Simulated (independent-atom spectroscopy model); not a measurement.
Simulated: angle-resolved photoelectron peak ratio of a uniform film on a substrate, with effective attenuation lengths from TPP-2M inelastic mean free paths (nominal band gaps) corrected for elastic scattering by the single-scattering albedo, Dirac-Hartree-Slater cross sections, magic-angle geometry in the dipole approximation. Angles are from the surface normal. Film TiO₂ (4.12 g/cm³) on Si (2.33 g/cm³), photon energy 1486.7 eV, peaks O 1s (film) and Si 2s (substrate).

Attenuation lengths: 1.75 nm for the film peak in the film, 2.34 nm for the substrate peak in the film and 2.75 nm in the substrate.

Problem. The model is R = R∞·[1 − exp(−d/(L_f cos θ))]/exp(−d/(L_s cos θ)), with L_f and L_s the lengths of the film and substrate peaks in the film, and R∞ = 2.415 the ratio of the two bulk signals. How thick is the film?

```tsv
emission angle (°)	film/substrate ratio
0	11.4
10	11.7
20	12.9
30	15.3
40	20.1
45	24.4
50	31.2
55	43.2
```

Solution. d = 3.9 nm. At normal emission 1 − exp(−d/L_f) = 0.892 and exp(−d/L_s) = 0.189, which gives R ≈ 11.4.
